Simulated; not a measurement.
Problem. Name crystals whose computed values (DFT-PBEsol with PAW potentials) fall in these windows: G_Hill (GPa) 150 to 180; Θ_D (K) 620 to 780.

Solution. 

```
crystal                                    G_Hill (GPa)  Θ_D (K)
-----------------------------------------  ------------  -------
Mn4N, Pm-3m (Mn on 1a, Mn on 3c, N on 1b)           167      711
ZrN, rock salt                                      162      678
```
Others may fit too.

Spin orders computed, not proven ground states: Mn4N, Pm-3m (Mn on 1a, Mn on 3c, N on 1b) ferrimagnetic. Relaxed far from the usual cell of the phase: Mn4N, Pm-3m (Mn on 1a, Mn on 3c, N on 1b). All cells were relaxed under the symmetry of their starts (and spin orders); stability against distortions was not tested throughout. Rows with no word on spin ran without spin polarisation. Scalar-relativistic: spin–orbit coupling is off unless named, which matters more the heavier the elements.

Potentials: the earlier of the program's two PAW sets. The files were generated under PBE; for other functionals the program regenerates the frozen cores, and for LDA and PBEsol the local potential too.
